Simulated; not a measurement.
Ti2CF2:
```
CELL_PARAMETERS angstrom
      3.05501     0.00000     0.00000
     -1.52751     2.64572     0.00000
      0.00000     0.00000    36.00000
ATOMIC_POSITIONS crystal
  F  0.33333 0.66667 0.43364
  Ti 0.66667 0.33333 0.46843
  C  0.00000 0.00000 0.50000
  Ti 0.33333 0.66667 0.53157
  F  0.66667 0.33333 0.56636
```
The layer is periodic in x and y and isolated along z.

Relaxed with PBE.

### Question
Tabulate the total density of states from PBE in a plane-wave PAW code.

### Answer
States/eV per cell of 5 atoms, means over 0.25 eV bins, energy of the bin centre from the Fermi level.

| E (eV) | total |
|---|---|
| -7.85 | 0.37 |
| -7.60 | 2.13 |
| -7.35 | 7.94 |
| -7.10 | 4.59 |
| -6.85 | 9.51 |
| -6.60 | 16.07 |
| -6.35 | 7.39 |
| -6.10 | 0.00 |
| -5.85 | 0.00 |
| -5.60 | 0.00 |
| -5.35 | 0.00 |
| -5.10 | 0.00 |
| -4.85 | 0.00 |
| -4.60 | 3.32 |
| -4.35 | 1.92 |
| -4.10 | 1.53 |
| -3.85 | 1.90 |
| -3.60 | 6.05 |
| -3.35 | 4.64 |
| -3.10 | 2.51 |
| -2.85 | 1.84 |
| -2.60 | 0.30 |
| -2.35 | 0.00 |
| -2.10 | 0.00 |
| -1.85 | 0.02 |
| -1.60 | 0.72 |
| -1.35 | 0.85 |
| -1.10 | 0.98 |
| -0.85 | 1.12 |
| -0.60 | 1.30 |
| -0.35 | 1.62 |
| -0.10 | 1.56 |
| 0.15 | 1.88 |
| 0.40 | 1.70 |
| 0.65 | 1.60 |
| 0.90 | 1.72 |
| 1.15 | 1.66 |
| 1.40 | 3.39 |
| 1.65 | 10.83 |
| 1.90 | 9.72 |
| 2.15 | 9.15 |
| 2.40 | 3.82 |
| 2.65 | 1.75 |
| 2.90 | 1.39 |
| 3.15 | 1.19 |
| 3.40 | 1.23 |
| 3.65 | 2.25 |
| 3.90 | 2.72 |
| 4.15 | 2.27 |
| 4.40 | 2.58 |
| 4.65 | 3.23 |

Space group P-3m1 (M2XT2 MXene (fcc sites)-type). The layer was typed in or built on a layer type; whether it exists free-standing was not checked. Symmetry was held in the PBE relaxation; its stability against distortions is not shown here. The run is not spin-polarised. Without spin polarisation and U, an open-shell compound can come out a false metal.

Potentials: the later of the program's two PAW sets.
